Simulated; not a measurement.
An input:

Input:
```yaml
crystal:
  lattice:
    - [2.8655223501, -5.2467318499, 0.0]
    - [2.8655223501, 5.2467318499, 0.0]
    - [0.0, 0.0, 4.7362867439]
  atoms:
    - { symbol: Ti, position: [0.1790053182, 0.8209946818, 0.75] }
    - { symbol: Ti, position: [0.8209946818, 0.1790053182, 0.25] }
    - { symbol: Ti, position: [0.1682853122, 0.3146904801, 0.75] }
    - { symbol: Ti, position: [0.8317146878, 0.6853095199, 0.25] }
    - { symbol: Ti, position: [0.3146904801, 0.1682853122, 0.25] }
    - { symbol: Ti, position: [0.6853095199, 0.8317146878, 0.75] }
    - { symbol: Sn, position: [0.667285532, 0.332714468, 0.75] }
    - { symbol: Sn, position: [0.332714468, 0.667285532, 0.25] }
kpoints:
  mp_grid: { grid: [8, 8, 9] }
hamiltonian:
  xc: r2scan
  pseudopotentials: { kind: paw }
scf:
  occupations: { method: gaussian, width: 0.1 }
relax:
  f_tol: 0.01
  max_steps: 60
  cell: { stress_tol: 0.015 }
output: { eigenvalues: true }
```

**Question.** How many symmetry operations and irreducible k-points will the run report?

**Answer.** 8 operations, 105 of 576 k-points.

**Question.** With a cutoff of 500 eV, how many plane waves at Γ?

**Answer.** 3625.

It took very roughly 4 core-minutes on shared server cores.

Space group Cmcm. The first step of the workflow began from a Materials Project structure, measured or hypothetical; the Crystallography Open Database copy checked does not list it. Whether it is the stable phase at ambient conditions was not checked. Symmetry was held in the r²SCAN relaxation; its stability against distortions is not shown here. No spin polarisation was allowed. Spin–orbit coupling is left out wherever it is not named.

Potentials: the later of the program's two PAW sets.

The program is a plane-wave DFT code.
